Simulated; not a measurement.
**MoS2 with an Mo vacancy: gradients before and after relaxing the atoms**

Start: a supercell of MoS2 (space group P6_3/mmc) built from a COD entry, with all atoms left at the host's positions.

```
Mo S
1.0
     9.50700    0.00000    0.00000
    -4.75350    8.23330    0.00000
     0.00000    0.00000   12.32400
Mo S
17 36
Direct
  0.11111 0.55556 0.25000
  0.11111 0.88889 0.25000
  0.44444 0.22222 0.25000
  0.44444 0.55556 0.25000
  0.44444 0.88889 0.25000
  0.77778 0.22222 0.25000
  0.77778 0.55556 0.25000
  0.77778 0.88889 0.25000
  0.22222 0.11111 0.75000
  0.22222 0.44444 0.75000
  0.22222 0.77778 0.75000
  0.55556 0.11111 0.75000
  0.55556 0.44444 0.75000
  0.55556 0.77778 0.75000
  0.88889 0.11111 0.75000
  0.88889 0.44444 0.75000
  0.88889 0.77778 0.75000
  0.11111 0.22222 0.62300
  0.11111 0.55556 0.62300
  0.11111 0.88889 0.62300
  0.44444 0.22222 0.62300
  0.44444 0.55556 0.62300
  0.44444 0.88889 0.62300
  0.77778 0.22222 0.62300
  0.77778 0.55556 0.62300
  0.77778 0.88889 0.62300
  0.22222 0.11111 0.12300
  0.22222 0.44444 0.12300
  0.22222 0.77778 0.12300
  0.55556 0.11111 0.12300
  0.55556 0.44444 0.12300
  0.55556 0.77778 0.12300
  0.88889 0.11111 0.12300
  0.88889 0.44444 0.12300
  0.88889 0.77778 0.12300
  0.11111 0.22222 0.87700
  0.11111 0.55556 0.87700
  0.11111 0.88889 0.87700
  0.44444 0.22222 0.87700
  0.44444 0.55556 0.87700
  0.44444 0.88889 0.87700
  0.77778 0.22222 0.87700
  0.77778 0.55556 0.87700
  0.77778 0.88889 0.87700
  0.22222 0.11111 0.37700
  0.22222 0.44444 0.37700
  0.22222 0.77778 0.37700
  0.55556 0.11111 0.37700
  0.55556 0.44444 0.37700
  0.55556 0.77778 0.37700
  0.88889 0.11111 0.37700
  0.88889 0.44444 0.37700
  0.88889 0.77778 0.37700
```

Atoms are numbered from 1 in the order listed; like atoms form one site, named after its first atom.

All values are calculated (DFT, PBE, plane waves and PAW, scalar-relativistic, collinear spin, 420 eV cutoff, Γ-centred 3×3×2 k-points, Fermi–Dirac smearing 0.01 eV, cell charge -3), not measured. Start moments as typed (μB): 0 0 0 0 0 0 0 0 0 0 0 0 0 0 0 0 0 0 0 0 0 0 0 0 0 0 0.5 0.5 0 0 0 0 0.5 0 0 0 0 0 0 0 0 0 0 0 0.5 0.5 0 0 0 0 0.5 0 0 by atom.

The largest force at the start is 0.75 eV/Å. Relaxing the ions at fixed cell moves them by 0.042 Å at most (atom 28, S) and 0.023 Å rms.

```tsv
site	atom	moved (Å)	first shell before	first shell after	V_zz before (10²¹ V/m²)	η before
Mo1	1	0.039	6 S at 2.41 Å	6 S at 2.37–2.41 Å	-8.66	0.33
Mo5	5	0.000	6 S at 2.41 Å	6 S at 2.40 Å	-6.67	0.00
Mo7	7	0.000	6 S at 2.41 Å	6 S at 2.41 Å	-7.01	0.00
Mo9	9	0.004	6 S at 2.41 Å	6 S at 2.41 Å	-7.98	0.01
Mo11	11	0.004	6 S at 2.41 Å	6 S at 2.41 Å	-7.45	0.03
Mo13	13	0.005	6 S at 2.41 Å	6 S at 2.41 Å	-7.46	0.01
S19	19	0.007	3 Mo at 2.41 Å	3 Mo at 2.41 Å	-5.19	0.01
S27	27	0.042	2 Mo at 2.41 Å, angle 82°	2 Mo at 2.37 Å, angle 82°	-8.57	0.27
S29	29	0.009	3 Mo at 2.41 Å	3 Mo at 2.39–2.40 Å	-4.13	0.06
S31	31	0.033	3 Mo at 2.41 Å	3 Mo at 2.41 Å	-4.69	0.37
```

(1) How do the gradients change?

Answers

(1) 

```csv
site,atom,V_zz after,η after,change of V_zz
Mo1,1,-8.82,0.45,-0.16
Mo5,5,-6.42,0.00,+0.25
Mo7,7,-7.29,0.00,-0.28
Mo9,9,-7.88,0.03,+0.10
Mo11,11,-7.34,0.04,+0.11
Mo13,13,-7.30,0.01,+0.16
S19,19,-5.08,0.02,+0.11
S27,27,-8.08,0.27,+0.49
S29,29,-4.08,0.20,+0.05
S31,31,-5.05,0.30,-0.36
```

The largest change of V_zz is on S27, from -8.57 to -8.08. In per cent, |V_zz| changes by -4 to +4 on Mo, -6 to +8 on S (all sites that start above 2). The table leaves out 3 of the 13 sites, with |V_zz| up to 5.27; their tensors move by 0.07 at most along any direction. The statements above cover all sites. The electronic state changes along with the positions (absolute moment from 0.6 to 0.0 μB), so the changes aren't those of geometry alone.

The defect repeats with the cell of 53 atoms, so it feels its images: sites between two images don't show the values beside a lone defect, and zeros or small values of η there can come from the images' arrangement. Mo and S carry a gradient in the pure host already, so the values there aren't the defect's effect alone. A uniform background compensates the cell's charge. The defect cell has no gap above 0.1 eV on its mesh, so the values can hang on the smearing and the k-mesh. Without spin–orbit coupling (the program notes it for Mo) the gradients can shift by some per cent, and by up to a factor of two, as the program warns.
Before: The neighbours have not yet relaxed around the defect (largest force 0.75 eV/Å), so a real crystal will differ.
After: The relaxation keeps the symmetry of the vacancy's site, so distortions that break it, Jahn–Teller ones too, aren't explored. The start moments die out, and the run ends without spin.

Of two timed runs behind this (inputs of 53 atoms), the shorter took 4.9 min of wall time and the longer 22 min, on 4 threads of Arm Neoverse V1. Launch command: `dft run input.yaml --threads 4 --pin off --max-ram 10240MiB --backend cpu --events-out ev --progress --plain --runs-dir out`. The machines were shared, and the program was a development build.
